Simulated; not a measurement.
Data:

MoN:
```xyz
16
Lattice="5.6868 0.0000 0.0000 -2.8434 4.9249 0.0000 0.0000 0.0000 5.6141" Properties=species:S:1:pos:R:3 pbc="T T T"
Mo     1.5107     2.4111     2.7650
Mo    -1.3327     2.5139     5.5720
Mo     2.8434     0.1028     2.7650
Mo     1.3327     2.5139     5.5720
Mo     4.1761     2.4111     2.7650
Mo     0.0000     4.8221     5.5720
Mo     0.0000     0.0000     2.7267
Mo     0.0000     0.0000     5.5337
N      4.2658     0.8204     4.1945
N      1.4224     4.1045     1.3875
N      2.8434     3.2841     4.1945
N     -1.4224     4.1045     1.3875
N      1.4210     0.8204     4.1945
N      0.0000     1.6409     1.3875
N      2.8434     1.6416     1.2484
N      0.0000     3.2833     4.0554
```

This is the PBEsol-relaxed structure.

Task: All from the unnamed program at the PBEsol level (PAW), unless another level is named. Estimate the electronic character.

Result: metallic (no gap).

Task: Next, the formation energy from the elements (no fitted shifts)?

Result: -0.60 eV/atom.

Task: What about the density of states at the Fermi level?

Result: 0.35 states/eV per atom (mean over ±0.08 eV).

Task: And the gap with spin–orbit coupling?

Result: none (metallic).

Space group P6_3mc. The first step of the workflow began from a Materials Project structure, measured or hypothetical; the Crystallography Open Database files this formula in space group No. 186, but the cells were not matched. Its standing as an ambient phase is unchecked. Symmetry was held in the PBEsol relaxation; its stability against distortions is not shown here. The run is not spin-polarised. The references are the lowest solids computed at this level, not always the standard phases (solids in place of the gases). Spin–orbit coupling is left out wherever it is not named.

Potentials: the later of the program's two PAW sets.
